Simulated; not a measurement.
A starting guess for ReW:

```xyz
2
Lattice="3.2668 0.0000 0.0000 0.0000 3.2668 0.0000 0.0000 0.0000 3.2668" Properties=species:S:1:pos:R:3 pbc="T T T"
W      0.0000     0.0000     0.0000
Re     1.6334     1.6334     1.6334
```

What pressure does plane-wave PAW PBE find here?

-28.9 GPa.

Cell and atoms are relaxed under the start's symmetry. What changes?

The volume shrinks by 10.6 % and the energy changes by -185 meV/atom; space group Pm-3m. Structure at the end of this first relaxation, on a coarse k-mesh:
```xyz
2
Lattice="3.1469 0.0000 0.0000 0.0000 3.1469 0.0000 0.0000 0.0000 3.1469" Properties=species:S:1:pos:R:3 pbc="T T T"
W      0.0000     0.0000     0.0000
Re     1.5734     1.5734     1.5734
```

A made-up cell: these elements were put on the sites of a structure type; neither database checked (COD, Materials Project) lists it. Its standing as an ambient phase is unchecked. Symmetry was held in the PBE relaxation; whether a distortion lowers the energy is not shown. No spin polarisation was allowed. Scalar-relativistic: spin–orbit coupling is off unless named, which matters more the heavier the elements.

Potentials: the later of the program's two PAW sets.
